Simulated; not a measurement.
From formation energies to a reaction energy: KZrBr2

Method: DFT PBE, scalar-relativistic, plane waves, PAW. All cells share a 420 eV cutoff and Γ-centred k meshes spaced at most about 0.3 Å⁻¹ (about 0.25 or finer for metals, 2π included). No spin polarisation.

Energies over the elements count from the elements' standard structures at the same level, with no fitted energy shifts. The references include crystalline Br.

All energies are static (0 K, no zero-point motion). Weakly bound directions are ill-defined at this level, which has no dispersion term (ZrBr R-3m). In KZrBr2 P-3m1 an odd number of electrons in the primitive cell allows no gap without spin; a larger cell or a magnetic state could open one. A magnetic state wasn't ruled out in cells without spin, among them KZrBr2 P-3m1. The reference form of Br is held partly by dispersion forces, which this level lacks.

A trial structure of KZrBr2 (reached from: K between sheets of the PrSe2 type, stage 1; relaxed: space group P-3m1 (No. 164), a = 3.628 Å, c = 9.368 Å) has a formation energy of -0.834 eV/atom. At its composition the lowest mixture among the elements and 6 reference phases computed alike (others may be missing) consists of these:

```csv
phase,source,ΔE_f (eV/atom)
KBr (Fm-3m),COD,-1.769
ZrBr (R-3m),COD,-1.016
```

**Question.** Write the balanced decomposition and find its energy per atom, per formula unit and per mole of formula units.

**Answer.** Balancing K, Zr and Br gives KZrBr2 → KBr + ZrBr. The left side holds 4 atoms, and the products take 2/4 (KBr) and 2/4 (ZrBr) of them. The mixture therefore lies at 2/4 × (-1.769) + 2/4 × (-1.016) = -1.393 eV/atom. The reaction energy is -1.393 − (-0.834) = -0.559 eV/atom. Times 4 atoms that is -2.236 eV per KZrBr2, and times 96.485 it is -216 kJ per mole of KZrBr2. Decomposition is downhill, so the trial structure is unstable against this mixture.
